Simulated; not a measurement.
The calculation used DFT PBE, scalar-relativistic, plane waves, PAW. All cells share a 420 eV cutoff and Γ-centred k meshes spaced at most about 0.3 Å⁻¹ (about 0.25 or finer for metals, 2π included). No spin polarisation.

These are static total energies at zero pressure.

Two forms of VSiN were relaxed alike.

A. Space group Pmma (No. 51), orthorhombic, a = 6.862 Å, b = 3.439 Å, c = 3.763 Å. V is surrounded by 1 N at 1.72 Å, 1 N at 2.05 Å and 4 Si at 2.43 Å; Si has 4 V at 2.43 Å; around N lie 1 V at 1.72 Å and 1 V at 2.05 Å.

B. Space group P4/mmm (No. 123), tetragonal, a = 3.427 Å, c = 3.706 Å. V has 2 N at 1.85 Å and 4 Si at 2.42 Å; Si has 4 V at 2.42 Å; around N lie 2 V at 1.85 Å.

Question: Which form is favoured at zero pressure, and by what margin per atom?

Answer: A is lower, by 15 meV/atom. The two are nearly one structure: a small distortion parts them. A has space group Pmma (No. 51), 14.8 Å³/atom and no gap on its mesh; B has space group P4/mmm (No. 123), 14.5 Å³/atom and no gap. The shortest distance is 1.72 Å (V–N) in A and 1.85 Å (V–N) in B. Even the lower one lies +0.21 eV/atom against the reference forms of the elements (uncorrected), so neither is stable at this level. Origin: A, invented, then shaken at random and relaxed again; B, invented. Shaken at random and relaxed again, B falls into A, 15 meV/atom lower, so it is a saddle point or a shallow minimum.

The k mesh leaves some 4 meV/atom of noise in the energy of each metallic cell. Cells without such a test can be saddle points.
